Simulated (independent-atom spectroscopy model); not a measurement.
Angle-resolved photoemission from 0.32 nm Rh on SrTiO₃

Model calculation of the angle-resolved photoelectron peak ratio of a uniform film on a substrate, with effective attenuation lengths from TPP-2M inelastic mean free paths (nominal band gaps) corrected for elastic scattering by the single-scattering albedo, Dirac-Hartree-Slater cross sections, magic-angle geometry in the dipole approximation. Angles are from the surface normal. Film Rh (11.82 g/cm³) on SrTiO₃ (5.12 g/cm³), photon energy 9251.7 eV, peaks Rh 2p3/2 (film) and Ti 1s (substrate).

Attenuation lengths: 5.39 nm for the film peak in the film, 3.84 nm for the substrate peak in the film and 5.83 nm in the substrate.

The ratio is R = R∞·[1 − exp(−d/(L_f cos θ))]/exp(−d/(L_s cos θ)), with L_f and L_s the first two lengths and R∞ = 2.923 the ratio of the bulk signals, which holds the third.

| emission angle (°) | film/substrate ratio |
| --- | --- |
| 0 | 0.183 |
| 10 | 0.186 |
| 20 | 0.196 |
| 30 | 0.213 |
| 40 | 0.243 |
| 45 | 0.265 |
| 50 | 0.294 |
| 55 | 0.333 |
